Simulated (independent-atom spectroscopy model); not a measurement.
**B₄Rh₅: microprobe k-ratios**

Material: B₄Rh₅, density 9.542 g/cm³ (from a DFT-relaxed cell). k-ratios are calculated against notional pure-element standards by Monte Carlo with 8000 tracks; absorption is included, secondary fluorescence is not, and H to Be give no line. Absorption of lines under 1 keV comes from tables that are poor there, so their k-ratios are uncertain by tens of per cent; lines near an edge of the matrix are ill-defined too.

Beam 25 keV at normal incidence, take-off angle 40°.

| line | mass share (%) | k-ratio | k / mass fraction | escaping fraction | mean depth (nm) |
| --- | --- | --- | --- | --- | --- |
| B Kα | 7.8 | 0.141 | 1.82 | 0.14 | 470 |
| Rh Lα | 92.2 | 0.916 | 0.99 | 0.74 | 410 |

Run: 1.3 s of CPU time on 1 thread of Intel(R) Xeon(R) Processor @ 2.60GHz (shared host), peak memory 0.87 GiB. The time includes the standards where they had not yet been cached.
